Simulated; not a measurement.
ZnCdSeS in space group P3m1 (No. 156; Zn on 1b, Cd on 1a, Se on 1b, S on 1a) at seven volumes, PBEsol (plane waves, PAW), shape and atoms relaxed at each. One row is withheld.

| V (Å³/atom) | P (GPa) | gap on the k-mesh (eV) |
|---|---|---|
| 21.307 | 6.89 | 0.72 |
| 22.009 | 4.21 | 0.68 |
| 22.712 | ? | ? |
| 23.414 | 0.00 | 0.59 |
| 24.117 | -1.65 | 0.55 |
| 24.819 | -3.06 | 0.51 |
| 25.521 | -4.25 | 0.47 |

**Question.** Fit the shown pressures and predict the withheld one.

**Answer.** P = (3/2)B₀(x^(7/2) − x^(5/2))[1 + (3/4)(B′ − 4)(x − 1)] with x = (V₀/V)^(2/3). Least squares on the six rows gives V₀ = 23.413 Å³/atom, B₀ = 59.5 GPa, B′ = 4.35. At V = 22.712, x = 1.0205 and P = 1.93 GPa. The run itself gave 1.94 GPa.

**Question.** Do the same for the gap.

**Answer.** A parabola in y = ln(V/V₀) gives E_g = 0.59 + (-1.4)y + (0)y² eV; at y = -0.0304 that is 0.63 eV. The run gave 0.64 eV.

The workflow started from a Materials Project entry (that database holds measured and hypothetical structures alike); the Crystallography Open Database copy checked does not list it. Its standing as an ambient phase is unchecked. Symmetry was held in the PBEsol relaxation; of distortions, only those at the zone centre were tested. Scalar-relativistic: spin–orbit coupling is off unless named, which matters more the heavier the elements.

Potentials: the later of the program's two PAW sets.
